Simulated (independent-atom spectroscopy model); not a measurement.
**NdZnSn: ion backscattering**

Material: NdZnSn, density 7.326 g/cm³ (from a DFT-relaxed cell). Simulated ion backscattering from a thin film (Rutherford cross sections with L'Ecuyer screening, mean atomic weights, no energy loss or resonances); ideal resolution, and atoms about as light as the ion give no peak.

Conditions: 2 MeV ⁴He ions, scattering angle 165°.

```csv
energy (keV),assignment,relative intensity,kinematic factor,cross section (b/sr)
1572,Zn,25.0,0.7858,1.19
1752,Sn,69.6,0.8758,3.31
1793,Nd,100.0,0.8966,4.76
```
